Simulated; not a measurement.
Relaxed-ion elastic tensor of GaP (zinc blende, space group No. 216) in GPa (Voigt order), the unnamed program at the PBEsol level (PAW); density 4.16 g/cm³, 20.11 Å³ per atom.

```tsv
	1	2	3	4	5	6
1	135	60.2	60.2	0.0	0.0	0.0
2	60.2	135	60.2	0.0	0.0	0.0
3	60.2	60.2	135	0.0	0.0	0.0
4	0.0	0.0	0.0	67.4	0.0	0.0
5	0.0	0.0	0.0	0.0	67.4	0.0
6	0.0	0.0	0.0	0.0	0.0	67.4
```

### Question
Is the crystal mechanically stable?

### Answer
Yes: the smallest eigenvalue of C is 67.4 GPa.

### Question
Work out the Voigt, Reuss and Hill averages.

### Answer
K_V = 85.0, K_R = 85.0, K_H = 85.0; G_V = 55.3, G_R = 50.9, G_H = 53.1 GPa.

### Question
Give Young's modulus, Poisson's ratio, Pugh's ratio and the universal anisotropy index.

### Answer
E = 9KG/(3K + G) = 132 GPa; ν = 0.24; K/G = 1.60 (brittle by the Pugh limit of 1.75); A_U = 5G_V/G_R + K_V/K_R − 6 = 0.43.

### Question
Estimate the sound speeds and the Debye temperature.

### Answer
v_l = √((K + 4G/3)/ρ) = 6120 m/s, v_t = √(G/ρ) = 3570 m/s, mean 3960 m/s; Θ = (h/k)(3n/4πV)^(1/3) v_m = 434 K.

### Question
Give the Zener ratio and Young's modulus along [100], [110] and [111].

### Answer
A = 2C44/(C11 − C12) = 1.81; 1/E = S11 − 2(S11 − S12 − S44/2)Γ with Γ = 0, 1/4, 1/3 gives 97.5, 138, 160 GPa.

### Question
Solve the Christoffel equation for the three sound speeds along [100], [110], [111].

### Answer
Eigenvalues of C_ijkl n_j n_l equal ρv² (piezoelectric stiffening left out). In km/s, slowest first: [100] 4.03, 4.03, 5.69; [110] 2.99, 4.03, 6.30; [111] 3.37, 3.37, 6.49.

Space group F-43m (zinc blende). The cell was relaxed with PBEsol under the symmetry of its start. Scalar-relativistic: spin–orbit coupling is off unless named, which matters more the heavier the elements.

Potentials: the earlier of the program's two PAW sets. The files were generated under PBE; for other functionals the program regenerates the frozen cores, and for LDA and PBEsol the local potential too.
